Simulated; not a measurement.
PdS₂:
Space group Pbca (No. 61); a = 5.4829 Å, b = 5.5713 Å, c = 7.8881 Å, α = β = γ = 90.00°

```
atom  site  symmetry       x       y       z
----  ----  --------  ------  ------  ------
Pd      4a        -1  0.0000  0.0000  0.0000
S       8c         1  0.1048  0.1106  0.4213
```

Relaxed with r²SCAN in a plane-wave PAW code. Indices refer to the conventional cell of Pbca, a = 5.4829 Å, b = 5.5713 Å, c = 7.8881 Å, α = β = γ = 90.00°.

Q: Simulate the powder diffraction pattern (Cu Kα, λ = 1.54184 Å; lines above 1 %) up to 2θ = 90°.

A: Simulated powder pattern, Cu Kα, λ = 1.54184 Å (kinematic, ideal powder, no thermal factors, no anomalous dispersion; the 30 strongest lines at most, above 1 %, up to 2θ = 90°):

```
2θ (°)  d (Å)  I/Imax (%)    hkl
------  -----  ----------  -----
22.54   3.944         100  (002)
25.44   3.502          72  (111)
27.87   3.202         6.5  (102)
32.13   2.786          27  (020)
32.25   2.776         5.7  (112)
32.67   2.741          28  (200)
36.53   2.460         4.2  (210)
37.98   2.369         5.4  (121)
39.61   2.275          27  (022)
40.05   2.251          28  (202)
41.39   2.182          40  (113)
46.02   1.972         4.6  (004)
46.48   1.954          16  (220)
47.55   1.912         4.5  (023)
50.83   1.796         4.1  (213)
52.25   1.751          22  (222)
53.37   1.717          28  (131)
54.07   1.696          25  (311)
57.24   1.610         7.2  (024)
57.58   1.601         6.8  (204)
63.60   1.463          18  (115)
63.65   1.462          12  (133)
64.28   1.449          11  (313)
67.48   1.388         9.1  (224)
73.72   1.285         5.8  (331)
81.22   1.184         4.7  (242)
82.08   1.174         4.9  (422)
82.63   1.168         3.9  (315)
82.67   1.167         5.2  (333)
89.95   1.091         4.2  (226)
```

The first step of the workflow began from a Materials Project structure, measured or hypothetical; the Crystallography Open Database files this formula in space group No. 61, but the cells were not matched. Whether it is the stable phase at ambient conditions was not checked. Symmetry was held in the r²SCAN relaxation; whether a distortion lowers the energy is not shown. The run is not spin-polarised. A crystal of weakly bound layers computed without a dispersion correction: the cell and the soft elastic constants depend strongly on that.

Potentials: the earlier of the program's two PAW sets.
